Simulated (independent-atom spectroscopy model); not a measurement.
# X-ray reflectivity of CuO / Si

Model calculation of the specular X-ray reflectivity by Parratt recursion with Névot-Croce roughness and Henke factors; no beam divergence or background; θ is the grazing angle of incidence, not 2θ. Photon energy 17479.3 eV; layers from the top.

```
layer  density (g/cm³)  thickness (nm)  roughness of its top (nm)
  CuO             5.53            34.4                       0.15
   Si             2.33       substrate                       0.98
```

(θ (°), log₁₀ R): (0.060, -0.01), (0.070, -0.02), (0.080, -0.02), (0.090, -0.02), (0.100, -0.03), (0.110, -0.03), (0.120, -0.04), (0.130, -0.05), (0.140, -0.07), (0.150, -0.14), (0.160, -0.66), (0.170, -0.72), (0.180, -0.81), (0.190, -1.55), (0.200, -1.39), (0.210, -1.19), (0.220, -1.41), (0.230, -2.02), (0.240, -1.98), (0.250, -1.67), (0.260, -1.70), (0.270, -2.03), (0.280, -2.52), (0.290, -2.29), (0.300, -2.05), (0.310, -2.09), (0.320, -2.37), (0.330, -2.78), (0.340, -2.67), (0.350, -2.42), (0.360, -2.40), (0.370, -2.58), (0.380, -2.92), (0.390, -3.02), (0.400, -2.79), (0.410, -2.69), (0.420, -2.77), (0.430, -3.01), (0.440, -3.24), (0.450, -3.14), (0.460, -2.98), (0.470, -2.97), (0.480, -3.11), (0.490, -3.33), (0.500, -3.41), (0.510, -3.29), (0.520, -3.21), (0.530, -3.25), (0.540, -3.40), (0.550, -3.55), (0.560, -3.55), (0.570, -3.46), (0.580, -3.43), (0.590, -3.50), (0.600, -3.63), (0.610, -3.72), (0.620, -3.69), (0.630, -3.63), (0.640, -3.64), (0.650, -3.71)

The reflectivity stays below one half from 0.16° on. Away from its ends the grid shows 9 minima deeper than 0.02 in log₁₀ R, and log₁₀ R is -3.7 at 0.65°.
